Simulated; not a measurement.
Bi2TeO2, first-principles data

Bi2TeO2:
```
CELL_PARAMETERS angstrom
     -1.98355     1.98355     6.31340
      1.98355    -1.98355     6.31340
      1.98355     1.98355    -6.31340
ATOMIC_POSITIONS crystal
  Bi 0.34754 0.34754 0.00000
  Bi 0.65246 0.65246 0.00000
  O  0.75000 0.25000 0.50000
  O  0.25000 0.75000 0.50000
  Te 0.00000 0.00000 0.00000
```

Space group I4/mmm (No. 139); conventional cell a = 3.967 Å, b = 3.967 Å, c = 12.627 Å, α = 90.00°, β = 90.00°, γ = 90.00°.

Method: DFT-PBEsol with PAW potentials. The cell and atoms are relaxed at this level. Other levels are named where they apply.

Cell and energy:

```yaml
volume_per_atom: 19.87 Å³
density: 9.65 g/cm³
Formation energy from the elements (no fitted shifts): -0.92 eV/atom
```

Electronic structure:

```yaml
electronic_character: no gap, with almost no states at the Fermi level (zero-gap or semimetallic)
Density of states at the Fermi level: 0.03 states/eV per atom (mean over ±0.08 eV)
```

Mechanics:

```yaml
Bulk modulus (Birch–Murnaghan fit): 78.0 GPa
Pressure derivative B′: 4.8
```

The start of the workflow was typed in or built on a structure type; neither database checked (COD, Materials Project) lists it. Its standing as an ambient phase is unchecked. The cell was relaxed with PBEsol under the symmetry of its start; whether a distortion lowers the energy is not shown. A small band overlap can be real or an error of a semilocal functional. The references are the lowest solids computed at this level, not always the standard phases (solids in place of the gases). Scalar-relativistic: spin–orbit coupling is off unless named, which matters more the heavier the elements.

Potentials: the earlier of the program's two PAW sets. The files were generated under PBE; for other functionals the program regenerates the frozen cores, and for LDA and PBEsol the local potential too.
